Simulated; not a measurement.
GaNi$_{3}$C (anti-perovskite, Pm-3m), a = 3.746 Å, b = 3.746 Å, c = 3.746 Å, α = 90.00°, β = 90.00°, γ = 90.00°.

Relaxed with r²SCAN.

Problem. Which orbitals make up the states near the Fermi level in r²SCAN (plane waves, PAW)?

Solution. Within 0.5 eV of the Fermi level: Ni 3d 70 %, C 2p 15 %, Ga 4p 9 %. Projections are on Löwdin-orthogonalised atomic valence shells; empty p or d shells of many metals are not among them.

Problem. Tabulate the density of states.

Solution. States/eV per cell of 5 atoms, in 0.25 eV bins, energy from the Fermi level.

```
E (eV)  total  Ni 3d  C 2p  Ga 4p
------  -----  -----  ----  -----
-7.85    0.87   0.25  0.32   0.09
-7.60    1.18   0.41  0.50   0.10
-7.35    1.20   0.40  0.50   0.11
-7.10    1.48   0.47  0.52   0.13
-6.85    2.27   0.82  0.64   0.15
-6.60    2.20   0.83  0.71   0.15
-6.35    2.33   0.94  0.78   0.16
-6.10    2.50   1.07  0.86   0.18
-5.85    2.31   1.05  0.86   0.11
-5.60    2.50   1.18  1.04   0.07
-5.35    2.24   1.03  0.97   0.06
-5.10    1.89   0.83  0.90   0.05
-4.85    1.79   0.83  0.70   0.14
-4.60    1.76   0.93  0.37   0.31
-4.35    2.61   1.54  0.18   0.65
-4.10    2.93   1.86  0.06   0.78
-3.85    4.62   3.27  0.07   1.04
-3.60    9.78   7.81  0.21   1.46
-3.35    5.80   4.60  0.06   0.97
-3.10    3.31   2.92  0.04   0.23
-2.85    4.23   4.05  0.03   0.03
-2.60    5.99   5.77  0.02   0.07
-2.35   10.00   9.50  0.06   0.20
-2.10   10.59   9.99  0.13   0.13
-1.85    6.50   6.22  0.06   0.06
-1.60   10.77  10.51  0.09   0.03
-1.35   10.12   9.87  0.04   0.05
-1.10    6.37   6.27  0.02   0.02
-0.85    1.49   1.40  0.03   0.05
-0.60    4.87   3.94  0.32   0.43
-0.35    4.15   3.08  0.51   0.34
-0.10    2.17   1.44  0.36   0.21
0.15     2.15   1.32  0.41   0.22
0.40     1.50   0.85  0.36   0.12
0.65     0.68   0.35  0.19   0.05
0.90     2.34   1.14  0.65   0.10
1.15     3.36   1.51  0.72   0.17
1.40     1.55   0.58  0.29   0.18
1.65     1.43   0.49  0.28   0.21
1.90     1.02   0.35  0.18   0.20
2.15     0.70   0.22  0.11   0.23
2.40     0.80   0.23  0.13   0.29
2.65     0.92   0.24  0.15   0.37
2.90     1.45   0.38  0.20   0.57
3.15     2.94   0.69  0.39   1.27
3.40     2.87   0.61  0.53   1.28
3.65     2.76   0.61  0.56   1.18
3.90     2.08   0.45  0.44   0.91
4.15     1.58   0.32  0.30   0.74
4.40     1.28   0.25  0.23   0.63
4.65     1.08   0.21  0.17   0.55
```

A made-up cell: these elements were put on the sites of a structure type; the Crystallography Open Database copy checked does not list it. Whether it is the stable phase at ambient conditions was not checked. The r²SCAN relaxation kept the symmetry of its start; its stability against distortions is not shown here. The workflow began spin-polarised and lost its moments. Scalar-relativistic: spin–orbit coupling is off unless named, which matters more the heavier the elements.

Potentials: the earlier of the program's two PAW sets. The files were generated under PBE; for other functionals the program regenerates the frozen cores, and for LDA and PBEsol the local potential too.
